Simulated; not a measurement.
MnO:
```yaml
crystal:
  lattice:
    - [3.15688, 0.00000, 0.00000]
    - [0.00000, 4.39763, 0.00000]
    - [0.00000, 0.00000, 6.19983]
  atoms:
    - { symbol: Mn, position: [0.00000, 0.50000, 0.63496] }
    - { symbol: Mn, position: [0.50000, 0.00000, 0.36504] }
    - { symbol: Mn, position: [0.00000, 0.50000, 0.13496] }
    - { symbol: Mn, position: [0.50000, 0.00000, 0.86504] }
    - { symbol: O, position: [0.50000, 0.50000, 0.88125] }
    - { symbol: O, position: [0.00000, 0.00000, 0.11875] }
    - { symbol: O, position: [0.00000, 0.00000, 0.61875] }
    - { symbol: O, position: [0.50000, 0.50000, 0.38125] }
```

Relaxed with r²SCAN. The run started spin-polarised and ended antiferromagnetic, with the first two Mn atoms antiparallel to the other two. Special points in fractions of this cell's reciprocal vectors: Γ (0.000, 0.000, 0.000); X (0.500, 0.000, 0.000); S (0.500, 0.500, 0.000); Y (0.000, 0.500, 0.000); Z (0.000, 0.000, 0.500); U (0.500, 0.000, 0.500); R (0.500, 0.500, 0.500); T (0.000, 0.500, 0.500).

Question: List the band energies nearest the valence-band maximum at these points for r²SCAN in a plane-wave PAW code.

Answer: In eV from the valence-band maximum; about four levels below and three above (degenerate sets whole), none deeper than 8.9 eV; points with the same levels are listed once.

| k | below | above |
|---|---|---|
| Γ ↑ | -2.03 -1.87 -1.22 -0.93 | 1.13 2.23 2.68 |
| X ↑ | -1.82 -1.82 -0.81 -0.81 | 2.05 2.05 3.42 3.42 |
| S ↑ | -0.77 -0.77 -0.11 -0.11 | 3.08 3.08 3.09 3.09 |
| Y ↑ | -1.02 -1.02 -0.51 -0.51 | 2.51 2.51 3.43 3.43 |
| Z ↑ | -1.86 -1.72 -0.76 -0.59 | 1.97 2.59 2.65 |
| U ↑ | -1.75 -1.75 -0.84 -0.84 | 1.98 1.98 3.44 3.44 |
| R ↑ | -0.86 -0.86 0.00 0.00 | 2.91 2.91 3.07 3.07 |
| T ↑ | -0.65 -0.65 -0.12 -0.12 | 2.22 2.22 3.39 3.39 |

Space group Pmmn. The first step of the workflow began from a Materials Project structure, measured or hypothetical; the Crystallography Open Database copy checked does not list it. It is not the phase usual at ambient conditions (space group No. 225). The r²SCAN relaxation kept the symmetry of its start, as lowered by the spin order; whether a distortion lowers the energy is not shown. The final state is antiferromagnetic, chosen from 5 collinear starts compared on coarse meshes (ties went to the first, and starts can fall back to one state), not a proven ground state. Other orbital occupations within this spin state were not tried. No Hubbard U is applied. Point labels and valley counts follow the cell and symmetry of the run, lower than the named group.

Potentials: the later of the program's two PAW sets.
